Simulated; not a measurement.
## Alloying Sr with Ca

Theory: DFT PBE, scalar-relativistic, plane waves, PAW. Settings: 420 eV cutoff, 6×6×6 k-mesh, Gaussian smearing of 0.10 eV, no spin polarisation.

The relaxed crystal:

```yaml
crystal:
  lattice:
    - [0.00000, 0.00000, 7.01332]
    - [6.40163, 3.69599, 0.00000]
    - [-6.40163, 3.69599, 0.00000]
  atoms:
    - { symbol: Sr, position: [0.25000, 0.33333, 0.33333] }
    - { symbol: Sr, position: [0.25000, 0.66667, 0.00000] }
    - { symbol: Sr, position: [0.25000, 0.00000, 0.66667] }
    - { symbol: Sr, position: [0.75000, 0.33333, 0.00000] }
    - { symbol: Sr, position: [0.75000, 0.66667, 0.66667] }
    - { symbol: Sr, position: [0.75000, 0.00000, 0.33333] }
```

Ca takes some of the 6 Sr sites (atoms counted from 1 in the order above); cell and atoms are relaxed within the symmetry of each ordered start. A cell counts as relaxed under 0.15 GPa, and some kept their start between the end members' lattices, so volumes are rough. The mixing energy is per mixed site over the two end members in this structure and cell, which needn't be the stable phases, so a gain doesn't show that the mixture is stable. These are small ordered cells, not random alloys.

End members: Sr at 55.31 Å³/atom and Ca at 42.34 Å³/atom.

(1) Do Sr and Ca mix with a gain or a cost in energy here?

Answers

(1) With a cost in all cells computed: 6.8 meV/site at x = 0.167 (sites 1), 14.5 meV/site at x = 0.333 (sites 2 3), 12.5 meV/site at x = 0.500 (sites 2 3 5), 23.2 meV/site at x = 0.500 (sites 4 5 6), 7.6 meV/site at x = 0.833 (sites 1 2 3 4 6).

Cost: 7 runs of about 8.8 core-minutes in all, on Intel Xeon Platinum 8375C (Ice Lake) (shared hosts).